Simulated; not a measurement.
Given:

NiSe:
```
CELL_PARAMETERS angstrom
      5.01004     2.89255     1.11342
     -5.01004     2.89255     1.11342
      0.00000    -5.78509     1.11342
ATOMIC_POSITIONS crystal
  Ni 0.73673 0.99311 0.99311
  Ni 0.99311 0.73673 0.99311
  Ni 0.99311 0.99311 0.73673
  Se 0.61445 0.27531 0.27531
  Se 0.27531 0.61445 0.27531
  Se 0.27531 0.27531 0.61445
```

This is the PBE-relaxed structure.

### Question
All from PBE in a plane-wave PAW code, unless another level is named. Estimate the electronic character.

### Answer
metallic (no gap).

### Question
Give the density of states at the Fermi level.

### Answer
0.59 states/eV per atom (mean over ±0.08 eV).

### Question
Predict the formation energy from the elements (no fitted shifts).

### Answer
-0.28 eV/atom.

Space group R3m. The first step of the workflow began from a Materials Project structure, measured or hypothetical; the Crystallography Open Database copy checked does not list it. COD files the formula under space group No. 194, so this cell is another polymorph or a model. Whether it is the stable phase at ambient conditions was not checked. The cell was relaxed with PBE under the symmetry of its start; whether a distortion lowers the energy is not shown. No spin polarisation was allowed. The references are the lowest solids computed at this level, not always the standard phases. Scalar-relativistic: spin–orbit coupling is off unless named, which matters more the heavier the elements.

Potentials: the earlier of the program's two PAW sets.
